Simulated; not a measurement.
The relaxed structure here is a generated cell of CoSi2: the first start was made by placing the elements on the sites of a structure type, and the end was not matched to a known phase here, so it may be hypothetical. Known forms of CoSi2 include space group No. 225.

A relaxed structure of CoSi2. Space group P2/m (No. 10). These are r2SCAN (plane waves to 500 eV, PAW, scalar-relativistic) values and carry that method's errors.

Space group P2/m (No. 10); a = 4.5947 Å, b = 3.7944 Å, c = 8.6589 Å, α = γ = 90.00°, β = 99.66°

```
atom  site  symmetry       x       y       z
----  ----  --------  ------  ------  ------
Co      2m         m  0.7281  0.0000  0.2585
Co      2n         m  0.3822  0.5000  0.1315
Si      1c       2/m  0.0000  0.0000  0.5000
Si      1d       2/m  0.5000  0.0000  0.0000
Si      2n         m  0.1105  0.5000  0.8754
Si      2n         m  0.3610  0.5000  0.6008
Si      2m         m  0.2232  0.0000  0.2526
```

```json
{
  "volume_per_atom": "12.40 Å³",
  "band_gap": "zero (metallic)",
  "Density of states at the Fermi level": "about 0.28 states/eV/atom (0.05 eV Fermi–Dirac broadening, 8×10×5 k-mesh)",
  "magnetic_moment": "zero (the starting moments vanished)",
  "shortest_distances": "Co–Si 2.25 Å; Si–Si 2.33 Å; Co–Co 2.60 Å",
  "k-mesh": "8×10×5"
}
```

Band energies at high-symmetry points (eV from the Fermi level; labels of this space group; no spin-orbit coupling), from −5 eV up to 3.0 eV:

| point | energies |
|---|---|
| Γ | -4.94 -4.77 -4.33 -4.16 -4.13 -3.91 -3.90 -3.63 -3.50 -3.50 -2.86 -2.42 -2.30 -2.26 -2.24 -2.17 -1.97 -1.93 -1.30 -1.24 -1.08 -0.40 0.24 1.04 1.14 1.94 2.07 2.83 |
| Z | -4.70 -4.63 -4.33 -4.28 -4.08 -3.97 -3.87 -3.21 -3.21 -3.11 -2.94 -2.75 -2.53 -2.45 -2.35 -2.22 -2.10 -1.96 -1.37 -0.93 -0.60 0.47 0.78 0.89 1.47 1.84 1.97 2.07 2.14 2.46 |
| D | -4.91 -4.81 -4.77 -4.70 -4.52 -4.42 -4.42 -4.31 -3.47 -3.28 -3.18 -2.84 -2.79 -2.58 -2.54 -2.50 -2.31 -2.17 -2.15 -1.72 -1.46 -1.07 -0.38 0.37 0.77 1.19 1.52 1.58 2.78 2.78 |
| B | -4.95 -4.28 -4.21 -4.05 -3.75 -3.74 -3.64 -3.63 -3.03 -2.84 -2.72 -2.67 -2.25 -2.11 -2.07 -2.03 -1.79 -1.50 -1.35 -0.46 -0.37 0.95 1.26 1.32 1.80 2.49 2.57 2.62 |
| A | -4.45 -4.23 -4.21 -3.76 -3.71 -3.51 -3.28 -3.23 -2.90 -2.84 -2.75 -2.30 -2.21 -2.03 -2.01 -1.69 -1.21 -0.55 -0.28 -0.06 0.22 0.70 0.72 1.03 1.75 1.90 2.56 2.67 2.85 2.93 |
| E | -4.18 -4.01 -3.99 -3.61 -3.23 -3.06 -2.99 -2.85 -2.73 -2.49 -2.29 -2.10 -1.96 -1.96 -1.78 -1.47 -1.27 -0.49 -0.21 0.25 1.84 2.28 2.52 |
| C2 | -4.71 -4.63 -4.49 -4.30 -4.21 -3.43 -3.29 -3.07 -2.92 -2.76 -2.74 -2.68 -2.35 -2.06 -2.00 -1.65 -1.59 -1.57 -1.30 -0.29 -0.17 0.48 1.27 1.34 2.29 2.46 |
| Y2 | -4.29 -4.15 -3.88 -3.81 -3.79 -3.19 -2.94 -2.87 -2.78 -2.63 -2.34 -2.24 -2.22 -1.61 -1.41 -1.06 -0.71 -0.41 0.11 0.45 0.68 0.86 0.93 1.48 1.52 1.68 2.33 2.68 2.96 |

No spin polarisation in the result: the starting moments vanished. A magnetic state may lie lower.

The run could not lose the symmetry of its start: the end is stationary, and may be a saddle point rather than a minimum.
